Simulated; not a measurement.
Consider the following.

Mo:
```
CELL_PARAMETERS angstrom
     -1.56472     1.56472     1.56472
      1.56472    -1.56472     1.56472
      1.56472     1.56472    -1.56472
ATOMIC_POSITIONS crystal
  Mo 0.00000 0.00000 0.00000
```

This is the PBEsol-relaxed structure.

### Question
All from PBEsol (plane waves, PAW), unless another level is named. Predict the density of states at the Fermi level.

### Answer
0.59 states/eV per atom (mean over ±0.08 eV).

### Question
And the gap with spin–orbit coupling?

### Answer
none (metallic).

Space group Im-3m (bcc (W type)). Symmetry was held in the PBEsol relaxation. The run is not spin-polarised. Spin–orbit coupling is left out wherever it is not named.

Potentials: the earlier of the program's two PAW sets. The files were generated under PBE; for other functionals the program regenerates the frozen cores, and for LDA and PBEsol the local potential too.
